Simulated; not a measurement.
CdGeO3 in space group R-3 (No. 148; Cd on 6c, Ge on 6c, O on 18f) at seven volumes, DFT-PBE with PAW potentials, shape and atoms relaxed at each. One row is withheld.

```csv
V (Å³/atom),P (GPa),gap on the k-mesh (eV)
10.752,16.88,2.08
11.107,?,?
11.461,4.73,1.64
11.815,0.00,1.42
12.170,-3.87,1.22
12.524,-6.94,1.04
12.879,-9.06,0.89
```

Question: Fit the shown pressures and predict the withheld one.

Answer: P = (3/2)B₀(x^(7/2) − x^(5/2))[1 + (3/4)(B′ − 4)(x − 1)] with x = (V₀/V)^(2/3). Least squares on the six rows gives V₀ = 11.814 Å³/atom, B₀ = 137 GPa, B′ = 5.75. At V = 11.107, x = 1.0420 and P = 10.09 GPa. The run itself gave 10.33 GPa.

Question: Do the same for the gap.

Answer: A parabola in y = ln(V/V₀) gives E_g = 1.42 + (-6.6)y + (4)y² eV; at y = -0.0617 that is 1.85 eV. The run gave 1.86 eV.

The workflow started from a Materials Project entry (that database holds measured and hypothetical structures alike); the Crystallography Open Database copy checked does not list it. COD files the formula under space group No. 15, so this cell is another polymorph or a model. Whether it is the stable phase at ambient conditions was not checked. The cell was relaxed with PBE under the symmetry of its start; whether a distortion lowers the energy is not shown. Spin–orbit coupling is left out wherever it is not named.

Potentials: the later of the program's two PAW sets.
